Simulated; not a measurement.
The relaxed structure here is a generated cell of HgTe: the first start was made by placing the elements on the sites of a structure type, and the end was not matched to a known phase here, so it may be hypothetical. Known forms of HgTe include space group No. 216.

One stationary structure of HgTe. Space group P6₃/mmc (No. 194), AFLOW prototype AB_hP8_194_ad_f (B_i, as in TiAs). Calculation: r2SCAN (plane waves to 500 eV, PAW, scalar-relativistic).

```cif
data_Hg4Te4
_chemical_formula_sum 'Hg4 Te4'
_space_group_name_H-M_alt 'P 1'
_space_group_IT_number 1
_cell_length_a 4.30790
_cell_length_b 4.30790
_cell_length_c 14.23357
_cell_angle_alpha 90.000
_cell_angle_beta 90.000
_cell_angle_gamma 120.000
loop_
_space_group_symop_operation_xyz
  'x, y, z'
loop_
_atom_site_label
_atom_site_type_symbol
_atom_site_fract_x
_atom_site_fract_y
_atom_site_fract_z
_atom_site_occupancy
Hg1 Hg 0.33333 0.66667 0.12210 1
Hg2 Hg 0.66667 0.33333 0.62210 1
Hg3 Hg 0.66667 0.33333 0.87790 1
Hg4 Hg 0.33333 0.66667 0.37790 1
Te1 Te 0.00000 0.00000 0.00000 1
Te2 Te 0.00000 0.00000 0.50000 1
Te3 Te 0.33333 0.66667 0.75000 1
Te4 Te 0.66667 0.33333 0.25000 1
```

* **Volume per atom**: 28.59 Å³
* **Band gap**: zero (metallic)
* **Density of states at the Fermi level**: about 0.39 states/eV/atom (0.05 eV Fermi–Dirac broadening, 13×13×4 k-mesh)
* **Shortest distances**: Hg–Te 3.03 Å
* **k-mesh**: 13×13×4

Band energies at high-symmetry points (eV from the Fermi level; labels of this space group; no spin-orbit coupling), from −5 eV up to 5.0 eV:

| point | energies |
|---|---|
| Γ | -4.37 -4.14 -0.87 -0.86 -0.83 -0.83 -0.37 -0.37 -0.27 -0.27 0.22 0.22 2.12 2.24 3.01 4.21 4.75 4.75 |
| M | -4.77 -3.98 -3.30 -3.28 -2.35 -1.40 -1.33 -1.22 -1.06 -0.49 -0.33 0.19 1.69 2.45 3.15 4.26 4.53 4.91 |
| K | -4.66 -4.66 -3.47 -2.86 -2.86 -2.17 -2.14 -2.14 -2.12 -0.18 0.60 0.60 1.99 1.99 3.61 |
| A | -2.65 -2.65 -0.68 -0.68 -0.68 -0.68 0.06 0.06 0.06 0.06 0.84 0.84 2.88 2.88 4.40 4.40 4.87 4.87 4.87 4.87 |
| L | -4.72 -4.72 -2.54 -2.54 -2.07 -2.07 -2.07 -2.07 -0.35 -0.35 0.10 0.10 1.75 1.75 4.18 4.18 |
| H | -4.46 -4.46 -3.38 -3.38 -3.10 -3.10 -1.37 -1.37 -0.93 -0.93 -0.20 -0.20 2.66 2.66 4.64 4.64 4.99 4.99 |

No spin polarisation in the result.

The run could not lose the symmetry of its start, so the end can be a saddle point.
